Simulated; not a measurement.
# CmPb₃ (AuCu3-type structure)

Computed with an electronic-structure code (plane waves, PAW, 420 eV cutoff): PBE+U (U_eff = 4 eV on Cm 5f), scalar-relativistic, collinear spin, 6×6×6 k-mesh, Gaussian smearing of 0.05 eV. The datasets are the program's generated set soft_2.

```
Cm Pb
1.0
     4.93259    0.00000    0.00000
     0.00000    4.93259    0.00000
     0.00000    0.00000    4.93259
Cm Pb
1 3
Direct
  0.00000 0.00000 0.00000
  0.00000 0.50000 0.50000
  0.50000 0.50000 0.00000
  0.50000 0.00000 0.50000
```

The cell came from substitution into a structure type; no database entry of this phase was matched, which doesn't show that none exists.

The geometry is fixed. Moments are started on Cm in several ways. q is the propagation vector of an order in a doubled cell, in units of this cell's reciprocal vectors; doubled cells take an equivalent mesh or are counted from a ferromagnetic run in the same cell, unless said otherwise. Energies count from the first row, the state in which the cell was relaxed.

The starts:
- ferromagnetic
- no spin polarisation
- antiparallel, q = (0, 0, 1/2)
- antiparallel, q = (0, 1/2, 1/2)
- antiparallel, q = (1/2, 1/2, 1/2)

Problem. Which start ends lowest?

Solution. Lowest: antiparallel, q = (0, 0, 1/2), though «antiparallel, q = (0, 1/2, 1/2)» lies within 1.3 meV/atom, too near to part.

| start | largest typed moment (μB) | ΔE (meV/atom) | gap on the mesh (eV) | P (GPa) | final spin moments (μB) |
| --- | --- | --- | --- | --- | --- |
| ferromagnetic | 7.79* | 0.0 | metal | 0.0 | Cm 7.08 |
| no spin polarisation | 0.00 | 1483.9 | metal | 0.6 | none |
| antiparallel, q = (0, 0, 1/2) | 7.00* | -3.8 | metal | 0.0 | Cm 7.14, -7.14 |
| antiparallel, q = (0, 1/2, 1/2) | 7.00* | -2.5 | metal | 0.0 | Cm 7.14, -7.14 |
| antiparallel, q = (1/2, 1/2, 1/2) | 7.00* | 0.7 | metal | 0.1 | Cm 7.11, -7.11 |

A star marks runs that didn't start from the typed moments alone: they went on from the state of an earlier run.

The program noted a lower state or an instability beside: antiparallel, q = (1/2, 1/2, 1/2). The lower rows of the table may be what it saw.

The program marks the state without spin polarisation as possibly unstable.

The row without spin polarisation prices the pairing of the open shell's electrons, in one of several fillings that the shell can take under U, not a magnetic ordering energy.

Only orders that fit these small cells were tried, so the real crystal's order may be another.

Scalar-relativistic only: spin–orbit splittings of the heavy atoms' levels are missing. The run wasn't fully tested for a lower electronic state. Site moments are of spin, integrated over atomic spheres.

Run times: 7 of the runs behind this (inputs of 4 to 8 atoms) needed 18 s to 6.9 min of wall time each (median 64 s), on 2 threads (processor not recorded). The program was a development build.
